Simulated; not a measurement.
TePt (CsCl type), relaxed and computed with several functionals (plane waves, PAW).

| functional | a (Å) | ΔH_f (eV/atom) | B₀ by P(V) fit (GPa) |
|---|---|---|---|
| PBE | 3.442 | 0.17 | 126 |
| PBEsol | ___ | ___ | ___ |
| r²SCAN | 3.428 | 0.27 | 132 |

Problem. Complete the blanks.

Solution. 
- PBEsol, a (Å): 3.392
- PBEsol, ΔH_f (eV/atom): 0.14
- PBEsol, B₀ by P(V) fit (GPa): 147

Typed or built starts, not in the databases checked: TePt, CsCl type. All cells were relaxed under the symmetry of their starts (and spin orders); stability against distortions was not tested throughout. Rows with no word on spin ran without spin polarisation. Scalar-relativistic: spin–orbit coupling is off unless named, which matters more the heavier the elements.

Potentials: the later of the program's two PAW sets.

The program is a plane-wave DFT code.

Formation energies count from the lowest solids of the elements computed at the same level, not from gases.
